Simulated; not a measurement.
A starting guess for YSi2:

```
CELL_PARAMETERS angstrom
      3.83000     0.00000     0.00000
     -1.91500     3.31688     0.00000
      0.00000     0.00000     4.14000
ATOMIC_POSITIONS crystal
  Y  0.00000 0.00000 0.00000
  Si 0.33333 0.66667 0.50000
  Si 0.66667 0.33333 0.50000
```

**Question.** What pressure does r²SCAN (plane waves, PAW) find here?

**Answer.** 11.7 GPa.

**Question.** Cell and atoms are relaxed under the start's symmetry. What changes?

**Answer.** The volume grows by 8.6 % and the energy changes by -95 meV/atom; space group P6/mmm. Structure at the end of this first relaxation, on a coarse k-mesh:
```
CELL_PARAMETERS angstrom
      4.06241     0.00000     0.00000
     -2.03120     3.51815     0.00000
      0.00000     0.00000     3.99713
ATOMIC_POSITIONS crystal
  Y  0.00000 0.00000 0.00000
  Si 0.33333 0.66667 0.50000
  Si 0.66667 0.33333 0.50000
```

Its axis ratio c/a = 0.98 departs by over 6 % from that of the usual cell of this phase. The real hexagonal silicide lacks part of its silicon (YSi2-x), while every silicon site is filled in this idealised cell, so the difference can't be put down to the functional alone. Symmetry was held in the r²SCAN relaxation; whether a distortion lowers the energy is not shown. The run is not spin-polarised.

Potentials: the later of the program's two PAW sets.
